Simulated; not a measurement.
A: TiO$_{2}$ (anatase), a = b = 3.799 Å, c = 9.701 Å, α = β = γ = 90.00°
B: TaSiAs (space group P4/nmm), a = b = 3.5139 Å, c = 7.9248 Å, α = β = γ = 90.00°
C: SrTl₂ (space group P6_3/mmc), a = b = 5.223 Å, c = 8.378 Å, α = β = 90.00°, γ = 120.00°
D: LaReN₃ (space group R-3c), a = 5.605 Å, b = 5.605 Å, c = 13.660 Å, α = 90.00°, β = 90.00°, γ = 120.00°
E: Ru (hcp, Mg type), a = b = 2.7222 Å, c = 4.2908 Å, α = β = 90.00°, γ = 120.00°

Scan: energy against volume (even scaling of the relaxed cell, symmetry kept). One method and one kind of scan serve all of them; meshes and ranges differ. All were relaxed with their symmetry unable to fall. LaReN3 is run without spin polarisation. Ru is run without spin polarisation. Spin-orbit coupling is left out. TaSiAs is run without spin polarisation. This structure of LaReN3 comes from the Materials Project and wasn't matched to a measured cell, so whether it has been observed is unchecked. TiO2 is run without spin polarisation.

Question: Order them by bulk modulus at fixed cell shape (fitted) (lowest first) at the level PBE (plane waves to 420 eV, PAW, scalar-relativistic).

Answer: C (27.6 GPa), B (157 GPa), A (188 GPa), D (252 GPa), E (311 GPa)

(Under strain, the slope of the energy per volume gives the stress and its curvature an elastic modulus.)
